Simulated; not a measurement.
**Data sheet: MgSe (DFT)**

MgSe:
```cif
data_MgSe
_chemical_formula_sum 'Mg1 Se1'
_space_group_name_H-M_alt 'P 1'
_space_group_IT_number 1
_cell_length_a 4.15168
_cell_length_b 4.15168
_cell_length_c 4.15168
_cell_angle_alpha 60.000
_cell_angle_beta 60.000
_cell_angle_gamma 60.000
loop_
_space_group_symop_operation_xyz
  'x, y, z'
loop_
_atom_site_label
_atom_site_type_symbol
_atom_site_fract_x
_atom_site_fract_y
_atom_site_fract_z
_atom_site_occupancy
Mg1 Mg 0.00000 0.00000 0.00000 1
Se1 Se 0.75000 0.75000 0.75000 1
```

Space group F-43m (No. 216), zinc blende; conventional cell a = b = c = 5.871 Å, α = β = γ = 90.00°.

Method: LDA (plane waves, PAW). The cell and atoms are relaxed at this level. Other levels are named where they apply.

### Cell and energy

```yaml
volume_per_atom: 25.30 Å³
density: 3.39 g/cm³
Formation energy from the elements (no fitted shifts): -119 kJ/mol of atoms
```

### Electronic structure

```yaml
band_gap: 2.55 eV (direct)
valence_band_maximum: at Γ
conduction_band_minimum: at Γ
electron_effective_mass: 0.18 mₑ (isotropic)
Hole effective mass, band 1 of 3 at the edge: 1.2 along [100], 14 along [110], 3.0 along [111] (mₑ)
Hole effective mass, band 2 of 3 at the edge: 1.2 along [100], 1.2 along [110], 3.0 along [111] (mₑ)
Hole effective mass, band 3 of 3 at the edge: 0.22 along [100], 0.19 along [110], 0.18 along [111] (mₑ)
```

### Mechanics

```yaml
Bulk modulus (Birch–Murnaghan fit): 508 kbar
Pressure derivative B′: 4.1
```

The first step of the workflow began from a Materials Project structure, measured or hypothetical; the Crystallography Open Database copy checked does not list it. COD files the formula under space group No. 225. Whether it is the stable phase at ambient conditions was not checked. Symmetry was held in the LDA relaxation; its stability against distortions is not shown here. The references are the lowest solids computed at this level, not always the standard phases. Spin–orbit coupling is left out wherever it is not named.

Potentials: the later of the program's two PAW sets.
